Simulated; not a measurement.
NaI (rock salt), relaxed and computed with several functionals (plane waves, PAW).

```tsv
functional	a (Å)	gap (eV)	ΔH_f (eV/atom)
r²SCAN	…	…	…
PBE	6.529	3.58	-1.28
LDA	6.259	3.62	-1.27
```

Task: What belongs in the gaps?

Result: 
- r²SCAN, a (Å): 6.460
- r²SCAN, gap (eV): 4.45
- r²SCAN, ΔH_f (eV/atom): -1.48

All cells were relaxed under the symmetry of their starts (and spin orders); stability against distortions was not tested throughout. Scalar-relativistic: spin–orbit coupling is off unless named, which matters more the heavier the elements.

Potentials: the later of the program's two PAW sets.

The program is a plane-wave DFT code.

Formation energies count from the lowest solids of the elements computed at the same level, not from gases.
